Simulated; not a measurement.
Method: DFT PBE, scalar-relativistic, plane waves, PAW. The screen uses 420 eV, coarse Γ-centred meshes (up to 0.6 Å⁻¹ on the start cell), Gaussian smearing of 0.15 eV, tolerances of 0.08 eV/Å and 0.8 GPa and 16 steps at most, with the symmetry of each start kept. No spin polarisation. Energies are free energies per atom, good to some tens of meV/atom, end volumes are rough, and groups of ends are read at 0.1 Å.

Two trial cells of Na4ICl3, not yet relaxed:

A.

```xyz
8
Lattice="0.0000 5.5430 6.1067 3.5312 0.0000 6.1067 3.5312 5.5430 0.0000" Properties=species:S:1:pos:R:3 pbc="T T T"
Na    3.5312    5.5430    9.9138
Na    3.5312    5.5430    2.2995
Na    3.5312    7.4253    6.1067
Na    3.5312    3.6607    6.1067
I     0.0000    0.0000    0.0000
Cl    3.5312    5.5430    6.1067
Cl    5.2968    8.3144    9.1600
Cl    1.7656    2.7715    3.0533
```

B.

```xyz
8
Lattice="6.5789 0.0000 0.0000 0.0000 6.5789 0.0000 0.0000 0.0000 6.5789" Properties=species:S:1:pos:R:3 pbc="T T T"
Na    1.3750    1.3750    1.3750
Na    1.3750    5.2039    5.2039
Na    5.2039    1.3750    5.2039
Na    5.2039    5.2039    1.3750
I     0.0000    0.0000    0.0000
Cl    0.0000    0.0000    3.2895
Cl    0.0000    3.2895    0.0000
Cl    3.2895    0.0000    0.0000
```

Question: Compare their energies before and after the relaxation.

Answer: As given, B is lower by 0.31 eV/atom. Relaxed, A is lower by 0.23 eV/atom, so the order turns round. A goes from Fmmm at 29.9 Å³/atom to Fmmm at 29.5 Å³/atom and gains 0.92 eV/atom. B goes from P-43m at 35.6 Å³/atom to P-43m at 49.9 Å³/atom and gains 0.38 eV/atom. The closest pair in A goes from Na–Cl at 1.88 Å to Na–Cl at 2.56 Å. The closest pair in B goes from Na–I at 2.38 Å to Na–I at 2.75 Å. At the end: counting Cl or I atoms around Na (for each partner element, those within 1.25 times its shortest distance or 1.15 times the sum of covalent radii, where it is the nearest in units of that sum or under 1.3; a plus sign parts groups by distance over the sum of covalent radii), A has Na 2 and B has Na 1+3. The lowest end among all the guesses of this search lies 0.18 eV/atom under the better of the two.

Spin–orbit coupling, which can matter for I, is left out.

Timing: of two of the runs behind this (PBE cell relaxation; inputs of 8 atoms), the shorter needed 49 s of wall time and the longer 80 s, on one thread of AMD EPYC (Zen 3). Launch command: `dft run input.yaml --threads 1 --pin off --max-ram 2560MiB --backend cpu --events-out ev --progress --plain --runs-dir out`. The hosts were shared with other jobs. The program was a development build.
